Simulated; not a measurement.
# Polymorphs of Ti3Si2

These are results of DFT PBE, scalar-relativistic, plane waves, PAW, not measurements. Settings: cutoff 420 eV, Γ-centred meshes spaced at most about 0.3 Å⁻¹, and about 0.25 Å⁻¹ or finer for metals (2π included), Gaussian smearing. No spin polarisation.

Energies over the elements count from the elements' standard structures at the same level, with no fitted energy shifts.

Temperature and zero-point effects are left out. The comparison covers the computed candidates alone.

Invented guesses were relaxed alike, and ends that match in structure were merged. ΔE counts from the first row. Coordination counts Si atoms around Ti (those within 1.25 times the shortest such distance or 1.15 times the sum of covalent radii, 1.27 where that leaves under three; a plus sign parts nearer from farther groups; a slash parts the counts of unlike sites). The ends were matched against large subsets of the Crystallography Open Database and the Materials Project, so a missing match doesn't prove that a structure is unreported.

```tsv
#	reached from	type and space group	atoms	Å³/atom	coordination	ΔE (meV/atom)	gap on mesh (eV)	in databases
1	Ho3Ru2 type (P6_3/m)	P6_3/m (No. 176)	10	16.3	Ti 5	0	0.00	no match
2	Mg3Sb2 type (P-3m1)	P-3m1 (No. 164)	5	17.0	Ti 5/6	14	0.00	no match
3	Fe3Ge2 type (P-6m2)	P-6m2 (No. 187)	5	17.5	Ti 3+2/6	154	0.00	no match
4	Nd2O3 type (P321), changed on relaxing	P-62m (No. 189)	5	17.9	Ti 4	327	0.00	no match
5	random cell	Pm-3m (No. 221)	5	18.8	Ti 2+4	635	0.00	no match
```

The lowest: Space group P6_3/m (No. 176), hexagonal, a = 6.500 Å, c = 4.468 Å. Ti is surrounded by 5 Si at 2.60–2.76 Å, 2 Ti at 2.81 Å and 6 Ti at 3.19–3.24 Å; Si on a site of symmetry -6 is surrounded by 9 Ti at 2.64–2.76 Å; Si on a site of symmetry -3 has 2 Si at 2.23 Å and 6 Ti at 2.60 Å. Its energy over the elements is −0.38 eV/atom. It lies below the elements, which doesn't yet make it stable against other compounds or structures. An observed structure of this formula, if there is one, may be missing.

```
Ti Si
1.0
     6.50029    0.00000    0.00000
    -3.25015    5.62942    0.00000
     0.00000    0.00000    4.46758
Ti Si
6 4
Direct
  0.89724 0.59908 0.75000
  0.10276 0.40092 0.25000
  0.70184 0.10276 0.75000
  0.29816 0.89724 0.25000
  0.40092 0.29816 0.75000
  0.59908 0.70184 0.25000
  0.33333 0.66667 0.75000
  0.66667 0.33333 0.25000
  0.00000 0.00000 0.00000
  0.00000 0.00000 0.50000
```

The second: Space group P-3m1 (No. 164), trigonal, a = 4.308 Å, c = 5.286 Å. Ti on a site of symmetry 3m has 4 Si at 2.55–2.56 Å, 1 Si at 2.74 Å and 6 Ti at 3.00–3.15 Å; Ti on a site of symmetry -3m has 6 Si at 2.70 Å and 6 Ti at 3.00 Å; Si has 8 Ti at 2.55–2.74 Å and 3 Si at 3.27 Å. Counting Si atoms around Ti, the first has Ti 5 and the second has Ti 5/6. The first holds Si–Si chains (shortest 2.23 Å); in the second the shortest Si–Si distance is 3.27 Å. Cells relaxed within their symmetry can be saddle points.

```cif
data_structure
_symmetry_space_group_name_H-M 'P 1'
_symmetry_Int_Tables_number 1
_cell_length_a 4.3078
_cell_length_b 4.3078
_cell_length_c 5.2856
_cell_angle_alpha 90.000
_cell_angle_beta 90.000
_cell_angle_gamma 120.000
_cell_volume 84.95
loop_
_atom_site_label
_atom_site_type_symbol
_atom_site_fract_x
_atom_site_fract_y
_atom_site_fract_z
_atom_site_occupancy
Ti1 Ti 0.33333 0.66667 0.68239 1
Ti2 Ti 0.66667 0.33333 0.31761 1
Ti3 Ti 0.00000 0.00000 0.00000 1
Si1 Si 0.33333 0.66667 0.20075 1
Si2 Si 0.66667 0.33333 0.79925 1
```

Some structure types and database cells were kept out of the candidates from the start, so a known form may be missing.
